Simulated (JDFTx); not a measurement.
An input for a modified build of JDFTx (Ta2C(1 0 -1 0), linear PCM (GLSSA13), water, 2 M NaF; bohr, hartree) and the course of its log:

```
lattice \
  5.8862891217 0.0000000000 0.0000000000 \
  0.0000000000 9.3339242474 0.0000000000 \
  0.0000000000 0.0000000000 43.8416460913
coords-type Lattice
ion C 0.7500000000 -0.0113242807 -0.1200831418 0
ion C 0.2500000000 0.0000000000 0.0000000000 0
ion C 0.7500000000 0.0113242807 0.1200831418 0
ion Ta 0.2500000000 0.2455422897 -0.1463779136 0
ion Ta 0.2500000000 0.7461000000 -0.0775164920 0
ion Ta 0.7500000000 0.2539000000 -0.0387582460 0
ion Ta 0.7500000000 0.7461000000 0.0387582460 0
ion Ta 0.2500000000 0.2539000000 0.0775164920 0
ion Ta 0.2500000000 0.7544577103 0.1463779136 0
ion-species pseudo/c_pbe_v1.2.upf
ion-species pseudo/ta_pbe_v1.upf
elec-cutoff 20 100
elec-ex-corr gga-PBE
coulomb-interaction Slab 001
coulomb-truncation-embed 0 0 0
kpoint-folding 8 4 1
elec-smearing Fermi 0.01
elec-n-bands 60
target-mu -0.130093
electronic-scf nIterations 100 energyDiffThreshold 1e-07
fluid LinearPCM
pcm-variant GLSSA13
fluid-solvent H2O
fluid-cation Na+ 2
fluid-anion F- 2
fluid-minimize nIterations 400 knormThreshold 1e-12
wavefunction read f0.wfns
elec-initial-eigenvals f0.eigenvals
elec-initial-fillings read f0.fillings
fluid-initial-state f0.fluidState
dump-name f0_u3.$VAR
dump End State Ecomponents EigStats BandEigs Forces ElecDensity IonicPositions Fillings Kpoints Dtot FluidDebug BoundCharge FluidDensity
```

```
[one cycle in 5 is shown, and the last three; fluid-solver lines are left out]
	FillingsUpdate:  mu: -0.130093000  nElectrons: 88.033122
SCF: Cycle:  0   G: -356.887018602571118   dG: +6.477e-01   |Residual|: 7.601e-02   |deigs|: 2.389e-06
	FillingsUpdate:  mu: -0.130093000  nElectrons: 89.451887
SCF: Cycle:  5   G: -357.509903006836169   dG: -5.636e-03   |Residual|: 1.708e-02   |deigs|: 4.434e-04
	FillingsUpdate:  mu: -0.130093000  nElectrons: 88.836103
SCF: Cycle: 10   G: -357.372501720768867   dG: +4.129e-02   |Residual|: 4.225e-02   |deigs|: 1.030e-03
	FillingsUpdate:  mu: -0.130093000  nElectrons: 88.365121
SCF: Cycle: 15   G: -357.070211817137533   dG: -1.218e-02   |Residual|: 6.874e-02   |deigs|: 1.848e-04
	FillingsUpdate:  mu: -0.130093000  nElectrons: 86.954976
SCF: Cycle: 20   G: -356.037173844995721   dG: +1.010e+00   |Residual|: 1.229e-01   |deigs|: 6.896e-03
	FillingsUpdate:  mu: -0.130093000  nElectrons: 85.316550
SCF: Cycle: 25   G: -354.672254231397289   dG: +1.105e+00   |Residual|: 1.753e-01   |deigs|: 6.969e-03
	FillingsUpdate:  mu: -0.130093000  nElectrons: 84.411948
SCF: Cycle: 30   G: -353.252940686605996   dG: +3.495e-01   |Residual|: 2.136e-01   |deigs|: 1.638e-03
	FillingsUpdate:  mu: -0.130093000  nElectrons: 86.633490
SCF: Cycle: 35   G: -356.379492626731917   dG: -2.789e-01   |Residual|: 1.106e-01   |deigs|: 2.260e-03
	FillingsUpdate:  mu: -0.130093000  nElectrons: 87.115742
SCF: Cycle: 40   G: -356.614883277769593   dG: -2.798e-01   |Residual|: 1.064e-01   |deigs|: 1.906e-03
	FillingsUpdate:  mu: -0.130093000  nElectrons: 85.212355
SCF: Cycle: 45   G: -354.828463352036465   dG: +4.821e-01   |Residual|: 1.724e-01   |deigs|: 2.974e-03
	FillingsUpdate:  mu: -0.130093000  nElectrons: 83.189525
SCF: Cycle: 50   G: -351.292498301264686   dG: +6.987e-01   |Residual|: 2.356e-01   |deigs|: 2.450e-03
	FillingsUpdate:  mu: -0.130093000  nElectrons: 88.149122
SCF: Cycle: 55   G: -357.474938788070176   dG: -1.021e-01   |Residual|: 5.148e-02   |deigs|: 1.229e-02
	FillingsUpdate:  mu: -0.130093000  nElectrons: 86.807433
SCF: Cycle: 60   G: -356.866590239110906   dG: +2.850e-01   |Residual|: 1.034e-01   |deigs|: 3.236e-03
	FillingsUpdate:  mu: -0.130093000  nElectrons: 86.314313
SCF: Cycle: 65   G: -356.511418515415812   dG: +1.077e-01   |Residual|: 1.158e-01   |deigs|: 1.991e-03
	FillingsUpdate:  mu: -0.130093000  nElectrons: 86.678641
SCF: Cycle: 70   G: -356.848778016746792   dG: +5.536e-01   |Residual|: 9.454e-02   |deigs|: 7.372e-03
	FillingsUpdate:  mu: -0.130093000  nElectrons: 87.348490
SCF: Cycle: 75   G: -357.334641355785891   dG: +1.278e-01   |Residual|: 5.429e-02   |deigs|: 2.648e-03
	FillingsUpdate:  mu: -0.130093000  nElectrons: 87.625308
SCF: Cycle: 80   G: -357.474974581702952   dG: +3.631e-02   |Residual|: 4.115e-02   |deigs|: 2.119e-03
	FillingsUpdate:  mu: -0.130093000  nElectrons: 87.669211
SCF: Cycle: 85   G: -357.451202713874409   dG: +1.258e-01   |Residual|: 5.097e-02   |deigs|: 3.820e-03
	FillingsUpdate:  mu: -0.130093000  nElectrons: 86.479039
SCF: Cycle: 90   G: -356.938682081470006   dG: -3.889e-01   |Residual|: 9.490e-02   |deigs|: 3.500e-03
	FillingsUpdate:  mu: -0.130093000  nElectrons: 87.223987
SCF: Cycle: 95   G: -357.380210012475175   dG: -5.240e-02   |Residual|: 5.920e-02   |deigs|: 1.013e-03
	FillingsUpdate:  mu: -0.130093000  nElectrons: 87.036919
SCF: Cycle: 97   G: -357.312577222782636   dG: +2.953e-01   |Residual|: 6.154e-02   |deigs|: 7.738e-03
	FillingsUpdate:  mu: -0.130093000  nElectrons: 86.618705
SCF: Cycle: 98   G: -357.130896101716701   dG: +1.817e-01   |Residual|: 7.807e-02   |deigs|: 3.151e-03
	FillingsUpdate:  mu: -0.130093000  nElectrons: 86.638961
SCF: Cycle: 99   G: -357.105853579710697   dG: +2.504e-02   |Residual|: 7.918e-02   |deigs|: 9.628e-04
SCF: None of the convergence criteria satisfied after 100 iterations.
IonicMinimize: Iter:   0  G: -357.105853579710697  |grad|_K:  0.000e+00
IonicMinimize: Converged (|grad|_K<1.000000e-04).
```

This run gave no converged result. The electronic loop ended without meeting its threshold, so the last energy, electron count and forces aren't results.
